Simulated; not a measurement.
Input:

Te2Pt:
```yaml
crystal:
  lattice:
    - [4.05305, 0.00000, 0.00000]
    - [-2.02653, 3.51005, 0.00000]
    - [0.00000, 0.00000, 5.09013]
  atoms:
    - { symbol: Te, position: [0.66667, 0.33333, 0.73287] }
    - { symbol: Te, position: [0.33333, 0.66667, 0.26713] }
    - { symbol: Pt, position: [0.00000, 0.00000, 0.00000] }
```

This is the PBE+D3(BJ)-relaxed structure.

Question: All from PBE+D3(BJ) (plane waves, PAW), unless another level is named. Predict the electronic character.

Answer: metallic (no gap).

Question: Next, the density of states at the Fermi level?

Answer: 0.44 states/eV per atom (mean over ±0.08 eV).

Question: Give the formation energy from the elements (no fitted shifts).

Answer: -392 meV/atom.

Question: Next, the gap with spin–orbit coupling?

Answer: none (metallic).

Space group P-3m1. The PBE+D3(BJ) relaxation kept the symmetry of its start. The run is not spin-polarised. The references are the lowest solids computed at this level, not always the standard phases. Scalar-relativistic: spin–orbit coupling is off unless named, which matters more the heavier the elements.

Potentials: the earlier of the program's two PAW sets.
